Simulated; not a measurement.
IrAu: course of a relaxation

Theory: DFT PBE, scalar-relativistic, plane waves, PAW. (420 eV cutoff, 18×18×18 k-mesh, Gaussian smearing of 0.10 eV, no spin polarisation)

What was changed in PtAu: Pt → Ir on all its sites, cell and atoms relaxed.

Spin–orbit coupling is left out, which can shift energies with elements as heavy as these.

Command:

```bash
dft run input.yaml --threads 1 --pin off --max-ram 1331MiB --backend cpu --events-out ev --progress --plain --runs-dir out
```

Input:

```yaml
crystal:
  lattice:
    - [1.4149674705, 0.81693185, 4.6236918925]
    - [-1.4149674705, 0.81693185, 4.6236918925]
    - [0.0, -1.6338637, 4.6236918925]
  atoms:
    - { symbol: Ir, position: [0.5, 0.5, 0.5] }
    - { symbol: Au, position: [0.0, 0.0, 0.0] }
basis:
  ecutwfc: 420
kpoints:
  mp_grid: { grid: [18, 18, 18] }
hamiltonian:
  xc: pbe
scf:
  occupations: { method: gaussian, width: 0.1 }
output:
  forces: true
  stress: true
  eigenvalues: true
relax:
  adjacent_minimum: "off"
  f_tol: 0.01
  max_steps: 60
  cell: { stress_tol: 0.1 }
```

F is the free energy. Steps run on the plane waves of an earlier cell, but the last one, and at times one on the way, on a freshly chosen basis, so a repeated geometry can differ a little in energy.

Steps:

```json
{"step": "1", "F − F(1) (eV)": "0.0000", "largest force component (eV/Å)": "0.000", "V (Å³/atom)": "16.034", "P (GPa)": "-0.15"}
{"step": "2", "F − F(1) (eV)": "0.0000", "largest force component (eV/Å)": "0.000", "V (Å³/atom)": "16.002", "P (GPa)": "0.31"}
{"step": "3", "F − F(1) (eV)": "0.0000", "largest force component (eV/Å)": "0.000", "V (Å³/atom)": "16.023", "P (GPa)": "0.01"}
{"step": "4", "F − F(1) (eV)": "0.0000", "largest force component (eV/Å)": "0.000", "V (Å³/atom)": "16.023", "P (GPa)": "0.01"}
```

Relaxed structure:

```xyz
2
Lattice="1.4149 0.8169 4.6208 -1.4149 0.8169 4.6208 0.0000 -1.6338 4.6208" Properties=species:S:1:pos:R:3 pbc="T T T"
Ir    0.0000    0.0000    6.9312
Au    0.0000    0.0000    0.0000
```

The structure is trigonal, space group R-3m (No. 166). The conventional cell has a = 2.830 Å, b = 2.830 Å, c = 13.862 Å, α = 90.00°, β = 90.00°, γ = 120.00°. Ir (site symmetry -3m) has 6 Au at 2.83 Å and 6 Ir at 2.83 Å as nearest neighbours. Au (site symmetry -3m) has 6 Ir at 2.83 Å and 6 Au at 2.83 Å as nearest neighbours.

The run converged. The run took roughly 100 core-seconds.